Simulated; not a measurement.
MoN: computed property card

MoN:
```
CELL_PARAMETERS angstrom
      0.00000     2.16747     2.16747
      2.16747     0.00000     2.16747
      2.16747     2.16747     0.00000
ATOMIC_POSITIONS crystal
  N  0.00000 0.00000 0.00000
  Mo 0.50000 0.50000 0.50000
```

Space group Fm-3m (No. 225), rock salt; conventional cell a = b = c = 4.3349 Å, α = β = γ = 90.00°.

Method: PBE (plane waves, PAW). The cell and atoms are relaxed at this level. Other levels are named where they apply.

**Cell and energy**

```yaml
volume_per_atom: 10.18 Å³
density: 8.97 g/cm³
Formation energy from the elements (no fitted shifts): -0.002 eV/atom
```

**Electronic structure**

```yaml
electronic_character: metallic (no gap)
Density of states at the Fermi level: 0.90 states/eV per atom (mean over ±0.08 eV)
Gap with spin–orbit coupling: none (metallic)
```

**Magnetism**

```yaml
magnetic_order: non-magnetic (starting moments vanished)
```

**Mechanics**

```yaml
Bulk modulus (Birch–Murnaghan fit): 327 GPa
Pressure derivative B′: 4.5
```

The start of the workflow was typed in or built on a structure type; the Crystallography Open Database copy checked does not list it. COD files the formula under space group No. 186, so this cell is another polymorph or a model. Whether it is the stable phase at ambient conditions was not checked. The cell was relaxed with PBE under the symmetry of its start; whether a distortion lowers the energy is not shown. The workflow began spin-polarised and lost its moments. The references are the lowest solids computed at this level, not always the standard phases (solids in place of the gases). Spin–orbit coupling is left out wherever it is not named.

Potentials: the later of the program's two PAW sets.
